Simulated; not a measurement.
Task: Each is relaxed and computed with DFT-r²SCAN with PAW potentials. Which is the only metal?
A) Li2CeP2, P-3m1 (Li on 2d, Ce on 1a, P on 2d)
B) CeP, rock salt
C) BP, zinc blende
D) PNO, I2_12_12_1 (P on 4c, N on 4a, O on 4b)

Result: B, CeP, rock salt. CeP: metal; Li2CeP2: gap 0.92 eV (indirect); BP: gap 1.41 eV (indirect); PNO: gap 5.81 eV (indirect). Caveat: open 4f shells can settle in a state that is not the lowest. Spin orders computed, not proven ground states: CeP, rock salt ferromagnetic. Standing as an ambient phase not checked: CeP, rock salt; Li2CeP2, P-3m1 (Li on 2d, Ce on 1a, P on 2d); PNO, I2_12_12_1 (P on 4c, N on 4a, O on 4b). All cells were relaxed under the symmetry of their starts (and spin orders); stability against distortions was not tested throughout. Rows with no word on spin ran without spin polarisation. No Hubbard U is applied. Scalar-relativistic: spin–orbit coupling is off unless named, which matters more the heavier the elements.

Potentials: the later of the program's two PAW sets.
